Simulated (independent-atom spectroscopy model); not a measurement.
**Ion backscattering of Cs₄Fe₂O₅**

Material: Cs₄Fe₂O₅, density 4.808 g/cm³ (from a DFT-relaxed cell). Simulated ion backscattering from a thin film (Rutherford cross sections with L'Ecuyer screening, mean atomic weights, no energy loss or resonances); ideal resolution, and atoms about as light as the ion give no peak.

Input settings:

```yaml
task: "rbs"
elements: ["Cs", "Fe", "O"]
counts: [4, 2, 5]
density: 4.808   # g/cm^3
ion: "He"
ion_energy: 2.3   # MeV
scattering_angle: 170   # deg
```

Conditions: 2.3 MeV ⁴He ions, scattering angle 170°.

| energy (keV) | assignment | relative intensity | kinematic factor | cross section (b/sr) |
| --- | --- | --- | --- | --- |
| 834 | O | 2.4 | 0.3625 | 0.0560 |
| 1730 | Fe | 11.1 | 0.7520 | 0.663 |
| 2041 | Cs | 100.0 | 0.8873 | 2.98 |

Task: How do the shares of the listed intensity compare with the atomic fractions?

Result: Cs: 88.1 % of the intensity, 36.4 % of the atoms; Fe: 9.8 % of the intensity, 18.2 % of the atoms; O: 2.1 % of the intensity, 45.5 % of the atoms. The Rutherford cross section grows roughly as Z².
